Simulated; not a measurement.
hypothetical MoSi2 (space group Fddd)

```
CELL_PARAMETERS angstrom
      0.00000     3.97925     4.36331
      2.28560     0.00000     4.36331
      2.28560     3.97925     0.00000
ATOMIC_POSITIONS crystal
  Si 0.66410 0.33590 0.66410
  Si 0.33590 0.66410 0.33590
  Si 0.58590 0.91410 0.58590
  Si 0.91410 0.58590 0.91410
  Mo 0.00000 0.00000 0.00000
  Mo 0.25000 0.25000 0.25000
```

The slice is a (0 1 -1) plane (indices of the conventional cell) through the point (0.250, 0.250, 0.250) (fractional), spanned by u = [1 -1 -1] and v = [100] in vectors of this cell: u (4.57 Å) and v (5.91 Å, at 90° to u). It covers one period; positions are fractions (u, v).

Level of theory: PBEsol (plane waves to 420 eV, PAW, scalar-relativistic). k mesh 13×13×13. Near the nuclei the fields are pseudised (PAW); where an atom keeps semicore shells as valence, they peak there. MoSi2 is run without spin polarisation. MoSi2 was placed on the given prototype; in this space group it isn't among the measured cells at hand, so it is a hypothetical phase, unless it forms under other conditions; the measured ambient cells at hand have space group No. 139. MoSi2 was relaxed with its symmetry unable to fall.

Sketch the electron localisation function (ELF) on this plane as a map.


```
|xx9711467777641279x|
|x984014666677631489|
|7640025665578752146|
|1100135665678874211|
|0001245667788887521|
|2222224577888887653|
|3210001357888877665|
|2000111125788755665|
|1015775313677655664|
|11599x9731467766663|
|128xxxx951257777763|
|139xxxx961156777763|
|128xxxx951257777763|
|11599x9731467766663|
|1015775313677655664|
|2000111125788755665|
|3210001357888877665|
|2222224577888887653|
|0001245667788887521|
|1100135665678874211|
|7640025665578752146|
|x984014666677631489|
|xx9711467777641279x|
|xxx82146777764128xx|
```
Scale: ten equal steps from 0.16 (start of '0') to 0.75 (end of '9'), in the order '0123456789'. Values: electron localisation function (ELF). The map has 19 points along u (one character each, u = 0 at the left) and 24 along v (v = 0 in the bottom row). Points within 0.5 Å of a nucleus are blanked (x), as the pseudised field means little there.
